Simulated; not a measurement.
In:
```
CELL_PARAMETERS angstrom
      0.00000     3.28286     3.28286
      3.28286     0.00000     3.28286
      3.28286     3.28286     0.00000
ATOMIC_POSITIONS crystal
  In 0.00000 0.00000 0.00000
  In 0.25000 0.25000 0.25000
```

Relaxed with PBEsol. Special points in fractions of this cell's reciprocal vectors: Γ (0.000, 0.000, 0.000); X (0.500, 0.000, 0.500); U (0.625, 0.250, 0.625); K (0.375, 0.375, 0.750); L (0.500, 0.500, 0.500); W (0.500, 0.250, 0.750).

Q: List the band energies nearest the Fermi level at these points for DFT-PBEsol with PAW potentials.

A: In eV from the Fermi level; about four levels below and three above (degenerate sets whole), none deeper than 8.9 eV; points with the same levels are listed once.

```csv
k,below,above
Γ,-8.16,2.46 2.46 2.46
X,-4.89 -4.89 -0.45 -0.45,2.49 2.49 10.00 10.00
U,-5.25 -4.41 -1.56 -0.05,2.83 5.22 7.82
L,-6.35 -4.02,1.09 1.09 2.36
W,-4.79 -4.79 -1.19 -1.19,5.55 5.55 5.62 5.62
```

Space group Fd-3m (diamond). The start of the workflow was typed in or built on a structure type; neither database checked (COD, Materials Project) lists it. It is not the phase usual at ambient conditions (space group No. 139). The PBEsol relaxation kept the symmetry of its start. At this level the phase is mechanically unstable. The volume moved by -16 % from the start of the relaxation. Spin–orbit coupling is left out wherever it is not named.

Potentials: the earlier of the program's two PAW sets. The files were generated under PBE; for other functionals the program regenerates the frozen cores, and for LDA and PBEsol the local potential too.
